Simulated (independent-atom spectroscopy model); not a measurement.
LaTiS₃: ion backscattering

Material: LaTiS₃, density 4.659 g/cm³ (from a DFT-relaxed cell). Calculated for a thin film: kinematic factor at the mean atomic weight, Rutherford cross section in the laboratory frame with L'Ecuyer screening, area = atoms × cross section. Energy loss, isotope splitting and nuclear resonances are left out, resolution is ideal, and atoms about as light as the ion give no peak.

Input settings:

```yaml
task: "rbs"
elements: ["La", "Ti", "S"]
counts: [1, 1, 3]
density: 4.659   # g/cm^3
ion: "He"
ion_energy: 2.0   # MeV
scattering_angle: 170   # deg
```

Conditions: 2 MeV ⁴He ions, scattering angle 170°.

| energy (keV) | assignment | relative intensity | kinematic factor | cross section (b/sr) |
| --- | --- | --- | --- | --- |
| 1215 | S | 23.2 | 0.6076 | 0.326 |
| 1434 | Ti | 14.8 | 0.7170 | 0.626 |
| 1784 | La | 100.0 | 0.8919 | 4.22 |

Problem. How do the shares of the listed intensity compare with the atomic fractions?

Solution. La: 72.5 % of the intensity, 20.0 % of the atoms; S: 16.8 % of the intensity, 60.0 % of the atoms; Ti: 10.7 % of the intensity, 20.0 % of the atoms. The Rutherford cross section grows roughly as Z².
